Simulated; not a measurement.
A run. Input:

Input:
```yaml
crystal:
  lattice:
    - [1.6308595737, 0.9415772139, 5.9917517684]
    - [-1.6308595737, 0.9415772139, 5.9917517684]
    - [0.0, -1.8831544277, 5.9917517684]
  atoms:
    - { symbol: Sc, position: [0.5, 0.5, 0.5] }
    - { symbol: Pt, position: [0.0, 0.0, 0.0] }
    - { symbol: N, position: [0.8951471335, 0.8951471335, 0.8951471335] }
    - { symbol: N, position: [0.1048528665, 0.1048528665, 0.1048528665] }
kpoints:
  mp_grid: { grid: [15, 15, 15] }
basis: { xc_grid: 2 }
hamiltonian:
  xc: pbe
  pseudopotentials: { paw: { folder: ./paw }, kind: paw }
scf:
  occupations: { method: gaussian, width: 0.05 }
relax:
  f_tol: 0.01
  max_steps: 60
  cell: { stress_tol: 0.015 }
output: { eigenvalues: true }
```

Output (shortened):

```
basis.fft_grid_basis auto: the FFT boxes are laid along the combinations [[1, 0, -1], [0, 1, -1], [0, 0, 1]] of the cell's own vectors, 3.262, 3.262 and 6.281 …
Pseudopotential: Sc, paw, valence charge 11
Pseudopotential: Pt, paw, valence charge 18
Pseudopotential: N, paw, valence charge 5
Functional definition: PBE
Crystal: 4 atoms, lattice volume = 55.205 Å³
Basis set: ecut = 420 eV, 1095 PW (Γ), FFT grids on a1−a3, a2−a3, a3, exchange–correlation on 48×48×90 points (8 copies of the dense FFT grid, shifted against one another)
Bands: 24, of which v1, the nominal top of the filled ones, is band 20 counted from 1 (19 counted from 0)
Symmetry: 12 space group operations
Space group: R-3m (ITA 166), of the structure as read, at distance tolerance 3.8e-5 Å
k-points: 344 of 3375
SCF 1 converged in 11 iterations: F = -15429.424755 eV  dr2 = 6.62e-9
relax step   1: F+E_penalty+E_count = -15429.42475478 eV  Δ(F+E_penalty+E_count) = +0.000e0 eV  max|allowed force component| = 1.501e-2 eV/Å  Δτ_max = 0.0000 Å  P = -0.008 GPa  Ω = 55.205 Å³  (11 SCF iters, dr2 threshold 1.00e-7 eV, accepted)
Crystal: 4 atoms, lattice volume = 55.229 Å³
SCF 2 converged in 6 iterations: F = -15429.424747 eV  dr2 = 2.25e-10
relax step   2: F+E_penalty+E_count = -15429.42474669 eV  Δ(F+E_penalty+E_count) = +8.086e-6 eV  max|allowed force component| = 6.588e-3 eV/Å  Δτ_max = 0.0003 Å  P = -0.009 GPa  Ω = 55.229 Å³  energy of the carried Pulay correction = -2.961e-5 eV  (6 SCF …
Crystal: 4 atoms, lattice volume = 55.238 Å³
SCF 3 converged in 6 iterations: F = -15429.424739 eV  dr2 = 6.46e-11
relax step   3: F+E_penalty+E_count = -15429.42473893 eV  Δ(F+E_penalty+E_count) = +7.767e-6 eV  max|allowed force component| = 8.704e-4 eV/Å  Δτ_max = 0.0001 Å  P = +0.008 GPa  Ω = 55.238 Å³  energy of the carried Pulay correction = -4.146e-5 eV  (6 SCF …
Crystal: 4 atoms, lattice volume = 55.238 Å³
SCF 4 converged in 9 iterations: F = -15429.424770 eV  dr2 = 2.27e-16
relax step   4: F+E_penalty+E_count = -15429.42476959 eV  Δ(F+E_penalty+E_count) = -3.067e-5 eV  max|allowed force component| = 8.614e-4 eV/Å  Δτ_max = 0.0000 Å  P = +0.009 GPa  Ω = 55.238 Å³  stress off target by 2.91e-2 GPa  SCF on the basis re-selected at …
Crystal: 4 atoms, lattice volume = 55.237 Å³
SCF 5 converged in 6 iterations: F = -15429.424771 eV  dr2 = 3.14e-12
relax step   5: F+E_penalty+E_count = -15429.42477060 eV  Δ(F+E_penalty+E_count) = -1.008e-6 eV  max|allowed force component| = 4.977e-4 eV/Å  Δτ_max = 0.0002 Å  P = -0.002 GPa  Ω = 55.237 Å³  energy of the carried Pulay correction = +5.125e-7 eV  (6 SCF …
Crystal: 4 atoms, lattice volume = 55.237 Å³
SCF 6 converged in 9 iterations: F = -15429.424774 eV  dr2 = 7.63e-16
relax step   6: F+E_penalty+E_count = -15429.42477409 eV  Δ(F+E_penalty+E_count) = -3.484e-6 eV  max|allowed force component| = 5.027e-4 eV/Å  Δτ_max = 0.0000 Å  P = -0.002 GPa  Ω = 55.237 Å³  stress off target by 2.14e-3 GPa  SCF on the basis re-selected at …
SCF converged after 9 iterations
Stability not checked: this state was not tested for a lower state beside it, because too few of the mixer's solves of this state at the end of the SCF gave a …
Free energy (F): -15429.424774 eV
Harris-Foulkes:  -15429.424774 eV  (|F-HF|=0.00e0)
Internal energy: -15429.418551 eV  (E = F + TS)
E sigma→0 (E₀):  -15429.421662 eV
Entropy (-TS):   -0.006223 eV (-1.556 meV/atom)
Fermi energy:    11.709545 eV
--- Per-component energies (eV) ---
  E_band       = -433.397723
  E_kinetic    = 1054.765431
  E_local      = -3215.955703  (includes V_loc(G=0)·N_el)
  E_nonlocal   = 414.679757
  E_hartree    = 1182.604006
  E_xc         = -434.876994
  E_vxc        = -524.482815  (∫ρ·V_xc dr)
  E_paw        = -10728.287722  (= ΣΔE_a)
  E_vpaw       = -527.615330  (= ΣTr[D̂ρ^β])
  E_aug_tail   = 0.002925  (compensation charges beyond the density's cutoff)
  E_ewald      = -3702.350251
  E_smearing   = -0.006223  (= −TS)
  E_closure    = 0.000000  (closes the sum)
  Σ components = -15429.424774   (vs F -15429.424774, Δ=0.00e0)
--- Forces (eV/Å), atoms counted from 1 ---
  atom   1  Sc     0.00000000     0.00000000     0.00000000
  atom   2  Pt     0.00000000     0.00000000     0.00000000
  atom   3  N      0.00000000     0.00000000    -0.00050268
  atom   4  N      0.00000000     0.00000000     0.00050268
  max |Σ_I F_I| component: 0.0 eV/Å
--- Stress (GPa, compression-positive) ---
       -0.002139       0.000000       0.000000
        0.000000      -0.002139       0.000000
        0.000000       0.000000      -0.001371
  P = ⅓ Tr σ = -0.0019 GPa (-0.019 kbar)
--- Band table (eV; the first three rows and the last of 344) ---
  k-point 0: bands = ["-87.2254", "-41.9610", "-41.0108", "-41.0108", "-36.5845", "-15.3701", "-15.0530", "-15.0530", "-3.4479", "-1.2156", "4.8434", "6.5416", "7.4119", "7.4119", "8.9825", "8.9825", "10.3590", "10.9212", "10.9212", "11.0910", "11.0910", …
  k-point 1: bands = ["-87.2253", "-41.9608", "-41.0129", "-41.0114", "-36.5824", "-15.3656", "-15.0738", "-15.0570", "-3.4037", "-1.2300", "4.8897", "6.6317", "7.3264", "7.4172", "8.9481", "9.0341", "10.2371", "10.7747", "10.9389", "11.0930", "11.2007", …
  k-point 2: bands = ["-87.2252", "-41.9602", "-41.0188", "-41.0129", "-36.5763", "-15.3529", "-15.1321", "-15.0684", "-3.2779", "-1.2713", "5.0214", "6.8890", "7.1135", "7.4321", "8.8561", "9.1820", "9.9903", "10.5199", "10.5942", "11.3681", "11.3966", …
  k-point 343: bands = ["-87.2254", "-41.9608", "-41.0129", "-41.0114", "-36.5823", "-15.3694", "-15.0738", "-15.0571", "-2.5641", "-2.4369", "6.4590", "7.2308", "7.6602", "7.8668", "7.9307", "8.9357", "8.9492", "9.0684", "9.1154", "12.8503", "12.9335", …
--- Relaxed structure (4 steps of the walk, 4 accepted, 2 SCFs on fresh bases) ---
  F+E_penalty+E_count = -15429.42477409 eV   max|allowed force component| = 5.027e-4 eV/Å   (the final SCF, on the basis selected at the relaxed cell)
  cell:  # Å, volume = 55.2369 Å³
    - [1.6317492350939753, 0.9420908601481306, 5.988693325043595]
    - [-1.6317492350939753, 0.9420908601481306, 5.988693325043595]
    - [0.0, -1.884181720246286, 5.988693325051457]
  atoms:
    - { symbol: Sc, position: [0.5000000000000001, 0.5000000000000001, 0.5] }
    - { symbol: Pt, position: [0.0, 0.0, 0.0] }
    - { symbol: N, position: [0.8951333227413868, 0.8951333227413868, 0.8951333227413867] }
    - { symbol: N, position: [0.10486667725861354, 0.10486667725861354, 0.10486667725861352] }
```

Cost: about 2.2 core-minutes (a rough figure) on shared cores.

The start of the workflow was typed in or built on a structure type; neither database checked (COD, Materials Project) lists it. Its standing as an ambient phase is unchecked. The PBE relaxation kept the symmetry of its start; its stability against distortions is not shown here. The run is not spin-polarised. Scalar-relativistic: spin–orbit coupling is off unless named, which matters more the heavier the elements.

Potentials: the earlier of the program's two PAW sets.

The program is a plane-wave DFT code.
